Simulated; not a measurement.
Ni3Sn2 in space group Pnma (No. 62; Ni on 4c, Ni on 8d, Sn on 4c, Sn on 4c) at seven volumes, PBEsol (plane waves, PAW), shape and atoms relaxed at each. One row is withheld.

```json
[
 {"V (Å³/atom)": "13.343", "P (GPa)": "17.88"},
 {"V (Å³/atom)": "13.783", "P (GPa)": "10.83"},
 {"V (Å³/atom)": "14.222", "P (GPa)": "4.94"},
 {"V (Å³/atom)": "14.662", "P (GPa)": "0.00"},
 {"V (Å³/atom)": "15.102", "P (GPa)": "?"},
 {"V (Å³/atom)": "15.542", "P (GPa)": "-7.59"},
 {"V (Å³/atom)": "15.982", "P (GPa)": "-10.46"}
]
```

Fit the shown pressures and predict the withheld one.

Third-order Birch–Murnaghan: P = (3/2)B₀(x^(7/2) − x^(5/2))[1 + (3/4)(B′ − 4)(x − 1)] with x = (V₀/V)^(2/3). Least squares on the six rows gives V₀ = 14.662 Å³/atom, B₀ = 150.2 GPa, B′ = 4.94. At V = 15.102, x = 0.9805 and P = -4.13 GPa. The run itself gave -4.14 GPa.

The workflow started from a Materials Project entry (that database holds measured and hypothetical structures alike); the Crystallography Open Database files this formula in space group No. 62, but the cells were not matched. Its standing as an ambient phase is unchecked. The PBEsol relaxation kept the symmetry of its start; whether a distortion lowers the energy is not shown. The run is not spin-polarised. Spin–orbit coupling is left out wherever it is not named.

Potentials: the later of the program's two PAW sets.
